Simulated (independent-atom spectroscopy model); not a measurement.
# CsRb₂AlF₆: ion backscattering

Material: CsRb₂AlF₆, density 3.683 g/cm³ (from a DFT-relaxed cell). Calculated for a thin film: kinematic factor at the mean atomic weight, Rutherford cross section in the laboratory frame with L'Ecuyer screening, area = atoms × cross section. Energy loss, isotope splitting and nuclear resonances are left out, resolution is ideal, and atoms about as light as the ion give no peak.

Conditions: 2 MeV ⁴He ions, scattering angle 150°.

```csv
energy (keV),assignment,relative intensity,kinematic factor,cross section (b/sr)
900,F,15.0,0.4498,0.111
1145,Al,5.4,0.5724,0.242
1679,Rb,90.7,0.8395,2.02
1787,Cs,100.0,0.8937,4.45
```
